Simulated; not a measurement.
A starting guess for Ta2Ge:

```
CELL_PARAMETERS angstrom
      4.27335     0.00000     0.00000
     -2.13668     3.70083     0.00000
      0.00000     0.00000     5.23603
ATOMIC_POSITIONS crystal
  Ge 0.33333 0.66667 0.25000
  Ge 0.66667 0.33333 0.75000
  Ta 0.00000 0.00000 0.00000
  Ta 0.00000 0.00000 0.50000
  Ta 0.33333 0.66667 0.75000
  Ta 0.66667 0.33333 0.25000
```

Task: What pressure does the unnamed program at the PBE level (PAW) find here?

Result: 60.7 GPa.

Task: Cell and atoms are relaxed under the start's symmetry. What changes?

Result: The volume grows by 23.4 % and the energy changes by -526 meV/atom; space group P6_3/mmc. Structure at the end of this first relaxation, on a coarse k-mesh:
```
CELL_PARAMETERS angstrom
      4.64435     0.00000     0.00000
     -2.32218     4.02213     0.00000
      0.00000     0.00000     5.46942
ATOMIC_POSITIONS crystal
  Ge 0.33333 0.66667 0.25000
  Ge 0.66667 0.33333 0.75000
  Ta 0.00000 0.00000 0.00000
  Ta 0.00000 0.00000 0.50000
  Ta 0.33333 0.66667 0.75000
  Ta 0.66667 0.33333 0.25000
```

A made-up cell: these elements were put on the sites of a structure type; neither database checked (COD, Materials Project) lists it. Its standing as an ambient phase is unchecked. The PBE relaxation kept the symmetry of its start; its stability against distortions is not shown here. No spin polarisation was allowed. Spin–orbit coupling is left out wherever it is not named.

Potentials: the later of the program's two PAW sets.
